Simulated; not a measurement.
An unnamed-code run. Input:

Unnamed-code input:
```yaml
crystal:
  lattice:
    - [2.8429561522, 1.6413814998, 4.6405604255]
    - [-2.8429561522, 1.6413814998, 4.6405604255]
    - [0.0, -3.2827629996, 4.6405604255]
  atoms:
    - { symbol: Sc, position: [0.5, 0.5, 0.5] }
    - { symbol: Sc, position: [0.0, 0.0, 0.0] }
    - { symbol: F, position: [0.7493703482, 0.25, 0.7506296518] }
    - { symbol: F, position: [0.2506296518, 0.75, 0.2493703482] }
    - { symbol: F, position: [0.7506296518, 0.7493703482, 0.25] }
    - { symbol: F, position: [0.2493703482, 0.2506296518, 0.75] }
    - { symbol: F, position: [0.25, 0.7506296518, 0.7493703482] }
    - { symbol: F, position: [0.75, 0.2493703482, 0.2506296518] }
kpoints:
  mp_grid: { grid: [6, 6, 6] }
basis: { xc_grid: 2 }
hamiltonian:
  xc: pbesol
  pseudopotentials: { kind: paw }
scf:
  occupations: { method: gaussian, width: 0.01 }
relax:
  f_tol: 0.002
  max_steps: 60
  cell: { stress_tol: 0.015 }
output: { eigenvalues: true }
```

Output (shortened):

```
Relaxation: its limit of steps is 60 (relax.max_steps)
Pseudopotentials: kind: paw
Pseudopotential: Sc, paw, valence charge 11
Pseudopotential: F, paw, valence charge 7
Functional definition: PBEsol
Crystal: 8 atoms, lattice volume = 129.928 Å³
Basis set: ecut = 420 eV, 2637 PW (Γ), exchange–correlation on 80×80×80 points (8 copies of the dense FFT grid, shifted against one another)
Bands: 40, of which v1, the nominal top of the filled ones, is band 32 counted from 1 (31 counted from 0)
Symmetry: 12 space group operations
Space group: R-3c (ITA 167), of the structure as read, at distance tolerance 5.1e-5 Å
k-points: 32 of 216
PAW frozen core: Sc, regenerated for the run's functional, and the local potential with it
PAW frozen core: F, regenerated for the run's functional, and the local potential with it
Initial wavefunctions: pseudopotential atomic-orbital guess
Eigensolver: davidson
Functional: x = pbesol(κ = 0.804, μ = 0.12345679012345678), c = pbesol(β = 0.046)
all-band conjugate gradients solve this SCF's bands
SCF 1 converged in 7 iterations: F = -9040.388047 eV  dr2 = 4.41e-9
relax step   1: F+E_penalty+E_count = -9040.38804681 eV  Δ(F+E_penalty+E_count) = +0.000e0 eV  max|allowed force component| = 1.544e-4 eV/Å  Δτ_max = 0.0000 Å  P = +0.030 GPa  Ω = 129.928 Å³  (7 SCF iters, dr2 threshold 1.00e-7 eV, accepted)
density extrapolation: transplant  |δρ|_rms = 3.861e-2 e/Å³  SAD shift = 2.924e-4 e/Å³
Crystal: 8 atoms, lattice volume = 129.955 Å³
Initial density: handed on by an earlier stage of this run
Initial wavefunctions: those handed on with the density
SCF 2 converged in 5 iterations: F = -9040.387953 eV  dr2 = 3.25e-10
relax step   2: F+E_penalty+E_count = -9040.38795287 eV  Δ(F+E_penalty+E_count) = +9.394e-5 eV  max|allowed force component| = 1.583e-4 eV/Å  Δτ_max = 0.0001 Å  P = +0.008 GPa  Ω = 129.955 Å³  energy of the carried Pulay correction = -9.855e-5 eV  (5 SCF …
Crystal: 8 atoms, lattice volume = 129.955 Å³
Initial wavefunctions: pseudopotential atomic-orbital guess (no wavefunctions were taken with the density)
SCF 3 converged in 6 iterations: F = -9040.388015 eV  dr2 = 3.30e-12
relax step   3: F+E_penalty+E_count = -9040.38801549 eV  Δ(F+E_penalty+E_count) = -6.262e-5 eV  max|allowed force component| = 1.581e-4 eV/Å  Δτ_max = 0.0000 Å  P = +0.010 GPa  Ω = 129.955 Å³  stress off target by 1.52e-2 GPa  SCF on the basis re-selected at …
density extrapolation: transplant  |δρ|_rms = 3.861e-2 e/Å³  SAD shift = 3.445e-4 e/Å³
Crystal: 8 atoms, lattice volume = 129.968 Å³
SCF 4 converged in 5 iterations: F = -9040.387969 eV  dr2 = 1.08e-10
relax step   4: F+E_penalty+E_count = -9040.38796935 eV  Δ(F+E_penalty+E_count) = +4.614e-5 eV  max|allowed force component| = 1.559e-4 eV/Å  Δτ_max = 0.0001 Å  P =  0.000 GPa  Ω = 129.968 Å³  energy of the carried Pulay correction = -4.701e-5 eV  (5 SCF …
Crystal: 8 atoms, lattice volume = 129.968 Å³
SCF 5 converged in 6 iterations: F = -9040.388054 eV  dr2 = 1.07e-12
relax step   5: F+E_penalty+E_count = -9040.38805396 eV  Δ(F+E_penalty+E_count) = -8.461e-5 eV  max|allowed force component| = 1.556e-4 eV/Å  Δτ_max = 0.0000 Å  P = +0.000 GPa  Ω = 129.968 Å³  stress off target by 1.54e-3 GPa  SCF on the basis re-selected at …
SCF converged after 6 iterations
Stability not checked: this state was not tested for a lower state beside it, because too few of the mixer's solves of this state at the end of the SCF gave a …
Free energy (F): -9040.388054 eV
Harris-Foulkes:  -9040.388054 eV  (|F-HF|=0.00e0)
Internal energy: -9040.388054 eV  (E = F + TS)
E sigma→0 (E₀):  -9040.388054 eV
Fermi energy:    2.791119 eV
--- Per-component energies (eV) ---
  E_band       = -783.110690
  E_kinetic    = 1760.515161
  E_local      = -6749.610690  (includes V_loc(G=0)·N_el)
  E_nonlocal   = 598.515398
  E_hartree    = 2547.872361
  E_xc         = -680.117376
  E_vxc        = -867.563286  (∫ρ·V_xc dr)
  E_paw        = -3022.469358  (= ΣΔE_a)
  E_vpaw       = -620.724433  (= ΣTr[D̂ρ^β])
  E_aug_tail   = 0.012430  (compensation charges beyond the density's cutoff)
  E_ewald      = -3495.618685
  E_core_change = 0.512706  (= ΣΔE_core)
  E_smearing   =  0.000000  (= −TS)
  E_closure    = 0.000000  (closes the sum)
  Σ components = -9040.388054   (vs F -9040.388054, Δ=0.00e0)
--- Forces (eV/Å), atoms counted from 1 ---
  atom   1  Sc     0.00000000     0.00000000     0.00000000
  atom   2  Sc     0.00000000     0.00000000     0.00000000
  atom   3  F      0.00007779     0.00013474     0.00000000
  atom   4  F     -0.00007779    -0.00013474     0.00000000
  atom   5  F     -0.00015558     0.00000000     0.00000000
  atom   6  F      0.00015558     0.00000000     0.00000000
  atom   7  F      0.00007779    -0.00013474     0.00000000
  atom   8  F     -0.00007779     0.00013474     0.00000000
  max |Σ_I F_I| component: 0.0 eV/Å
--- Stress (GPa, compression-positive) ---
       -0.000232       0.000000       0.000000
        0.000000      -0.000232       0.000000
        0.000000       0.000000       0.001540
  P = ⅓ Tr σ = 0.0004 GPa (0.004 kbar)
  The stress holds the Pulay correction. Without it, at fixed plane waves, as pw.x and ABINIT print it: P = -0.5765 GPa
  The stress includes an estimate of the error left by incomplete SCF convergence (largest component  0.0000 GPa; it does not cover the PAW one-centre terms).
--- Band table (eV; the first three rows and the last of 32) ---
  k-point 0: bands = ["-46.0669", "-46.0532", "-25.2569", "-25.2569", "-25.2568", "-24.8397", "-24.8397", "-24.8397", "-20.2675", "-20.0031", "-20.0031", "-19.2102", "-19.2102", "-19.2102", "-3.4422", "-3.3399", "-3.3399", "-2.5733", "-2.5733", "-2.5732", …
  k-point 1: bands = ["-46.0660", "-46.0541", "-25.2328", "-25.2318", "-25.2318", "-24.8724", "-24.8711", "-24.8711", "-20.1943", "-19.9476", "-19.9476", "-19.2799", "-19.2617", "-19.2617", "-3.3302", "-3.2409", "-3.2409", "-2.5100", "-2.4841", "-2.4840", …
  k-point 2: bands = ["-46.0634", "-46.0566", "-25.1646", "-25.1617", "-25.1617", "-24.9577", "-24.9541", "-24.9541", "-19.9971", "-19.7984", "-19.7984", "-19.4705", "-19.4032", "-19.4032", "-3.0348", "-2.9718", "-2.9718", "-2.3547", "-2.3114", "-2.2904", …
  k-point 31: bands = ["-46.0600", "-46.0600", "-25.0654", "-25.0654", "-25.0611", "-25.0611", "-25.0611", "-25.0611", "-19.7322", "-19.7322", "-19.5989", "-19.5989", "-19.5989", "-19.5989", "-2.6696", "-2.6696", "-2.6129", "-2.6129", "-2.6129", "-2.6129", …
  band table: 40 of 40 bands, residual norms ≤ 1.0e-3 eV
--- Relaxed structure (3 steps of the walk, 3 accepted, 2 SCFs on fresh bases) ---
  F+E_penalty+E_count = -9040.38805396 eV   max|allowed force component| = 1.556e-4 eV/Å   (the final SCF, on the basis selected at the relaxed cell)
to start a new deck from the relaxed geometry:
  cell:  # Å, volume = 129.9680 Å³
    - [2.84289317505488, 1.6413451398952852, 4.642208386663678]
    - [-2.84289317505488, 1.6413451398952852, 4.642208386663678]
    - [0.0, -3.2826902797905704, 4.642208386663678]
  atoms:
    - { symbol: Sc, position: [0.5, 0.5, 0.5] }
    - { symbol: Sc, position: [0.0, 0.0, 0.0] }
    - { symbol: F, position: [0.7493984202799102, 0.24999999999999994, 0.7506015797200896] }
    - { symbol: F, position: [0.25060157972008973, 0.75, 0.24939842027991044] }
    - { symbol: F, position: [0.7506015797200896, 0.7493984202799103, 0.2499999999999999] }
    - { symbol: F, position: [0.2493984202799103, 0.25060157972008956, 0.75] }
    - { symbol: F, position: [0.24999999999999994, 0.7506015797200896, 0.7493984202799103] }
    - { symbol: F, position: [0.75, 0.24939842027991038, 0.25060157972008956] }
```

Cost: roughly 29 core-seconds on shared cores.

The cell that was run has space group R-3c, with the fluorines only very slightly off the sites of the cubic ReO3 type (Pm-3m). The workflow started from a Materials Project entry (that database holds measured and hypothetical structures alike); the Crystallography Open Database files this formula in space group No. 221, but the cells were not matched. Whether it is the stable phase at ambient conditions was not checked. The cell was relaxed with PBEsol under the symmetry of its start; its stability against distortions is not shown here. The run is not spin-polarised.

Potentials: the later of the program's two PAW sets.

The unnamed code is a plane-wave DFT program.
